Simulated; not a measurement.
Total density of states per atom from DFT-PBE with PAW potentials, in 0.25 eV bins, energy from the Fermi level:

(E (eV), states/eV/atom): (-7.85, 0.27); (-7.60, 0.25); (-7.35, 0.26); (-7.10, 0.27); (-6.85, 0.28); (-6.60, 0.28); (-6.35, 0.29); (-6.10, 0.30); (-5.85, 0.30); (-5.60, 0.31); (-5.35, 0.32); (-5.10, 0.33); (-4.85, 0.34); (-4.60, 0.36); (-4.35, 0.39); (-4.10, 0.41); (-3.85, 0.40); (-3.60, 0.38); (-3.35, 0.37); (-3.10, 0.35); (-2.85, 0.34); (-2.60, 0.33); (-2.35, 0.32); (-2.10, 0.31); (-1.85, 0.31); (-1.60, 0.30); (-1.35, 0.30); (-1.10, 0.30); (-0.85, 0.30); (-0.60, 0.30); (-0.35, 0.30); (-0.10, 0.32); (0.15, 0.39); (0.40, 0.41); (0.65, 0.39); (0.90, 0.34); (1.15, 0.33); (1.40, 0.34); (1.65, 0.34); (1.90, 0.34); (2.15, 0.33); (2.40, 0.30); (2.65, 0.23); (2.90, 0.22); (3.15, 0.23); (3.40, 0.23); (3.65, 0.25); (3.90, 0.27); (4.15, 0.28); (4.40, 0.29); (4.65, 0.30)

Which compound is it?
A. NbN, rock salt
B. BP, rock salt
C. AlN, rock salt
D. MgS, rock salt

B, BP, rock salt. Within 0.5 eV of the Fermi level: B 2p 42 %, P 3p 32 %, B 2s 13 %, P 3s 9 %. Projections are on Löwdin-orthogonalised atomic valence shells; empty p or d shells of many metals are not among them.

Space group Fm-3m (rock salt). The start of the workflow was typed in or built on a structure type; neither database checked (COD, Materials Project) lists it. It is not the phase usual at ambient conditions (space group No. 216). The cell was relaxed with PBE under the symmetry of its start; its stability against distortions is not shown here. Its formation energy is positive at this level, so the cell may be metastable or incomplete.

Potentials: the later of the program's two PAW sets.
